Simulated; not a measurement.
Input:

Input:
```yaml
crystal:
  lattice:
    - [4.0547997931, 0.0, 0.0]
    - [0.0, 4.0547997931, 0.0]
    - [0.0, 0.0, 6.9715515727]
  atoms:
    - { symbol: La, position: [0.0, 0.5, 0.7700231524] }
    - { symbol: La, position: [0.5, 0.0, 0.2299768476] }
    - { symbol: S, position: [0.5, 0.0, 0.6516285268] }
    - { symbol: S, position: [0.0, 0.5, 0.3483714732] }
    - { symbol: F, position: [0.5, 0.5, 0.0] }
    - { symbol: F, position: [0.0, 0.0, 0.0] }
kpoints:
  mp_grid: { grid: [7, 7, 4] }
hamiltonian:
  xc: r2scan
  pseudopotentials: { paw: { folder: ./paw }, kind: paw }
scf:
  occupations: { method: gaussian, width: 0.01 }
relax:
  f_tol: 0.01
  max_steps: 60
  cell: { stress_tol: 0.015 }
output: { eigenvalues: true }
```

Output (shortened):

```
Pseudopotential: La, paw, valence charge 11
Pseudopotential: S, paw, valence charge 6
Pseudopotential: F, paw, valence charge 7
Functional definition: r2SCAN
Crystal: 6 atoms, lattice volume = 114.622 Å³
Basis set: ecut = 500 eV, 2961 PW (Γ), exchange–correlation on 120×120×216 points (64 copies of the dense FFT grid, shifted against one another)
Bands: 30, of which v1, the nominal top of the filled ones, is band 24 counted from 1 (23 counted from 0)
Symmetry: 16 space group operations
Space group: P4/nmm (ITA 129), of the structure as read, at distance tolerance 4.9e-5 Å
k-points: 30 of 196
SCF iter   1: F=—  HF=-15998.274507 eV  |F-HF|=—  |Δ(HF+E_count)|=         —  Δρ=4.13e-1  dr2=3.27e2  dr2_τ=5.71e0  ethr=3.10e-3  ⟨swp⟩=8.1  Hψ=4674  notcnv=0
preconditioner: auto → Kerker (q_TF=auto, 2.360 Å⁻¹)
SCF iter   2: F=—  HF=-15988.149686 eV  |F-HF|=—  |Δ(HF+E_count)|=    1.01e1  Δρ=2.39e-1  dr2=4.36e1  dr2_τ=7.01e0  ethr=3.10e-3  ⟨swp⟩=10.0  Hψ=4951  notcnv=0  defer=49
preconditioner: auto → Resta (q_TF=auto, 2.360 Å⁻¹)
SCF iter   3: F=—  HF=-15977.744029 eV  |F-HF|=—  |Δ(HF+E_count)|=    1.04e1  Δρ=1.02e-1  dr2=9.00e0  dr2_τ=4.30e-1  ethr=3.10e-3  ⟨swp⟩=8.6  Hψ=3063  notcnv=0  defer=52
SCF iter   4: F=—  HF=-15975.867214 eV  |F-HF|=—  |Δ(HF+E_count)|=    1.88e0  Δρ=1.80e-2  dr2=3.25e-1  dr2_τ=1.88e-2  ethr=3.10e-3  ⟨swp⟩=11.1  Hψ=3903  notcnv=0  defer=68
SCF iter   5: F=—  HF=-15975.841443 eV  |F-HF|=—  |Δ(HF+E_count)|=   2.58e-2  Δρ=5.20e-3  dr2=3.61e-2  dr2_τ=1.13e-3  ethr=6.78e-4  ⟨swp⟩=7.0  Hψ=2202  notcnv=0  defer=80
SCF iter   6: F=—  HF=-15975.836079 eV  |F-HF|=—  |Δ(HF+E_count)|=   5.36e-3  Δρ=1.29e-3  dr2=3.80e-3  dr2_τ=5.52e-5  ethr=7.53e-5  ⟨swp⟩=7.3  Hψ=2406  notcnv=0  defer=73
SCF iter   7: F=—  HF=-15975.835398 eV  |F-HF|=—  |Δ(HF+E_count)|=   6.81e-4  Δρ=6.71e-4  dr2=8.17e-4  dr2_τ=1.99e-5  ethr=7.92e-6  ⟨swp⟩=5.9  Hψ=1953  notcnv=0  defer=82
SCF iter   8: F=—  HF=-15975.835234 eV  |F-HF|=—  |Δ(HF+E_count)|=   1.63e-4  Δρ=3.37e-4  dr2=2.12e-4  dr2_τ=5.01e-6  ethr=1.70e-6  ⟨swp⟩=4.3  Hψ=1707  notcnv=0  defer=56
SCF iter  11: F=-15975.835163 eV  HF=-15975.835163 eV  |F-HF|=5.76e-9  |Δ(HF+E_count)|=   1.19e-9  Δρ=2.72e-6  dr2=7.77e-9  dr2_τ=5.44e-10  ethr=1.67e-10  ⟨swp⟩=3.0  Hψ=3679  notcnv=0
SCF 1 converged in 11 iterations: F = -15975.835163 eV  dr2 = 7.77e-9
relax step   1: F+E_penalty+E_count = -15975.83516318 eV  Δ(F+E_penalty+E_count) = +0.000e0 eV  max|allowed force component| = 1.264e-3 eV/Å  Δτ_max = 0.0000 Å  P = -0.006 GPa  Ω = 114.622 Å³  (11 SCF iters, dr2 threshold 1.00e-7 eV, accepted)
Crystal: 6 atoms, lattice volume = 114.622 Å³
iter 1 solved again at ethr=6.64e-8 eV; its pass at ethr=3.10e-3 eV (dr2=3.19e-5 eV) is discarded
SCF iter   1: F=—  HF=-15975.835162 eV  |F-HF|=—  |Δ(HF+E_count)|=         —  Δρ=2.32e-6  dr2=6.24e-9  dr2_τ=5.05e-10  ethr=6.64e-8  ⟨swp⟩=5.2  Hψ=7968  notcnv=0
preconditioner: auto → Resta (q_TF=auto, 2.360 Å⁻¹)
SCF iter   2: F=—  HF=-15975.835163 eV  |F-HF|=—  |Δ(HF+E_count)|=   6.84e-7  Δρ=8.22e-7  dr2=7.93e-10  dr2_τ=6.86e-11  ethr=1.30e-11  ⟨swp⟩=3.6  Hψ=2287  notcnv=0
SCF iter   3: F=—  HF=-15975.835163 eV  |F-HF|=—  |Δ(HF+E_count)|=  1.44e-10  Δρ=3.10e-7  dr2=9.53e-11  dr2_τ=3.07e-12  ethr=1.65e-12  ⟨swp⟩=2.5  Hψ=1715  notcnv=0
SCF iter   4: F=—  HF=-15975.835163 eV  |F-HF|=—  |Δ(HF+E_count)|=  6.18e-11  Δρ=3.36e-7  dr2=7.60e-11  dr2_τ=4.55e-12  ethr=1.00e-12  ⟨swp⟩=2.0  Hψ=1085  notcnv=0
SCF iter   5: F=-15975.835163 eV  HF=-15975.835163 eV  |F-HF|=1.27e-11  |Δ(HF+E_count)|=  1.27e-11  Δρ=6.62e-8  dr2=4.30e-12  dr2_τ=1.37e-13  ethr=1.00e-12  ⟨swp⟩=6.7  Hψ=4713  notcnv=0
SCF 2 converged in 5 iterations: F = -15975.835163 eV  dr2 = 4.30e-12
relax step   2: F+E_penalty+E_count = -15975.83516318 eV  Δ(F+E_penalty+E_count) = -4.340e-9 eV  max|allowed force component| = 1.296e-3 eV/Å  Δτ_max = 0.0000 Å  P = -0.006 GPa  Ω = 114.622 Å³  stress off target by 8.49e-3 GPa  SCF on the basis re-selected at …
basis re-selected at this cell: Δ(F+E_penalty+E_count) = -4.340e-9 eV, ΔP =  0.000 GPa vs the last step
the relaxation is at rest under the 16 symmetry operations that the run kept from its start: a minimum is not shown …
SCF converged after 5 iterations
Stability not checked: this state was not tested for a lower state beside it, because too few of the mixer's solves of this state at the end of the SCF gave a …
Free energy (F): -15975.835163 eV
Harris-Foulkes:  -15975.835163 eV  (|F-HF|=1.27e-11)
Internal energy: -15975.835163 eV  (E = F + TS)
E sigma→0 (E₀):  -15975.835163 eV
Fermi energy:    9.873581 eV
--- Per-component energies (eV) ---
  E_band       = -112.442802
  E_kinetic    = 981.444427
  E_local      = -2123.308148  (includes V_loc(G=0)·N_el)
  E_nonlocal   = 413.553631
  E_hartree    = 808.048017
  E_xc         = -594.530170
  E_vxc        = -721.043164  (∫ρ·V_xc dr)
  E_paw        = -12526.868626  (= ΣΔE_a)
  E_vpaw       = -319.410434  (= ΣTr[D̂ρ^β])
  E_aug_tail   = 0.000570  (compensation charges beyond the density's cutoff)
  E_vtau       = 40.224199  (kinetic-family band-sum trace: ∫τ·v_τ [+ j·A + Jᵃ·Aᵃ] dr)
  E_ewald      = -2934.028993
  E_core_change = -0.145871  (= ΣΔE_core)
  E_smearing   =  0.000000  (= −TS)
  E_closure    = 0.000000  (closes the sum)
  Σ components = -15975.835163   (vs F -15975.835163, Δ=0.00e0)
  [band-id]    e_kinetic+e_local+e_nonlocal+2·e_hartree+e_vxc+e_vpaw+e_augmentation_tail+e_vtau = -112.442885   (vs E_band -112.442802, Δ=-8.25e-5)
--- Forces (eV/Å), atoms counted from 1 ---
  atom   1  La     0.00000000     0.00000000     0.00129648
  atom   2  La     0.00000000     0.00000000    -0.00129648
  atom   3  S      0.00000000     0.00000000    -0.00069218
  atom   4  S      0.00000000     0.00000000     0.00069218
  atom   5  F      0.00000000     0.00000000     0.00000000
  atom   6  F      0.00000000     0.00000000     0.00000000
  max |Σ_I F_I| component: 2.17e-19 eV/Å
--- Stress (GPa, compression-positive) ---
       -0.008493       0.000000       0.000000
        0.000000      -0.008493       0.000000
        0.000000       0.000000      -0.000643
  P = ⅓ Tr σ = -0.0059 GPa (-0.059 kbar)
--- Band table (eV; the first three rows and the last of 30) ---
  k-point 0: bands = ["-23.6097", "-23.5197", "-15.9932", "-15.6478", "-6.8119", "-6.7812", "-6.7812", "-6.6939", "-6.6245", "-6.6245", "-2.4208", "-2.2550", "3.1773", "3.1773", "3.3622", "3.5195", "4.3366", "4.3366", "6.7197", "7.6561", "7.6561", "8.8632", …
  k-point 1: bands = ["-23.6046", "-23.5250", "-15.9926", "-15.6478", "-6.9521", "-6.7677", "-6.7677", "-6.6387", "-6.6387", "-6.5443", "-2.4661", "-2.2074", "3.1858", "3.1858", "3.3594", "3.5189", "4.3221", "4.3221", "6.7423", "7.7104", "7.7104", "8.6143", …
  k-point 2: bands = ["-23.5988", "-23.5310", "-15.9920", "-15.6478", "-7.0261", "-6.7503", "-6.7503", "-6.6568", "-6.6568", "-6.4607", "-2.5014", "-2.1697", "3.1944", "3.1944", "3.3566", "3.5156", "4.3075", "4.3075", "6.7968", "7.7703", "7.7703", "8.2870", …
  k-point 29: bands = ["-23.4843", "-23.4809", "-15.9342", "-15.9176", "-7.1206", "-7.0639", "-6.8655", "-6.8572", "-6.7238", "-6.7086", "-2.2279", "-2.2196", "2.9924", "3.0914", "3.8597", "3.8799", "4.3786", "4.4470", "6.5137", "6.5617", "7.8713", "7.8795", …
--- Relaxed structure (1 steps of the walk, 1 accepted, 1 SCFs on fresh bases) ---
  F+E_penalty+E_count = -15975.83516318 eV   max|allowed force component| = 1.296e-3 eV/Å   (the final SCF, on the basis selected at the relaxed cell)
  cell:  # Å, volume = 114.6221 Å³
    - [4.0547997931, 0.0, 0.0]
    - [0.0, 4.0547997931, 0.0]
    - [0.0, 0.0, 6.9715515727]
  atoms:
    - { symbol: La, position: [0.0, 0.5, 0.7700231524000002] }
    - { symbol: La, position: [0.5, 0.0, 0.22997684760000003] }
    - { symbol: S, position: [0.5, 0.0, 0.6516285268000002] }
    - { symbol: S, position: [0.0, 0.5, 0.3483714732000001] }
    - { symbol: F, position: [0.5, 0.5, 0.0] }
    - { symbol: F, position: [0.0, 0.0, 0.0] }
```

Cost: roughly 50 core-seconds on shared cores.

The workflow started from a Materials Project entry (that database holds measured and hypothetical structures alike); the Crystallography Open Database files this formula in space group No. 129, but the cells were not matched. Its standing as an ambient phase is unchecked. The cell was relaxed with r²SCAN under the symmetry of its start; whether a distortion lowers the energy is not shown. Scalar-relativistic: spin–orbit coupling is off unless named, which matters more the heavier the elements.

Potentials: the earlier of the program's two PAW sets. The files were generated under PBE; for other functionals the program regenerates the frozen cores, and for LDA and PBEsol the local potential too.

The program is a plane-wave DFT code.
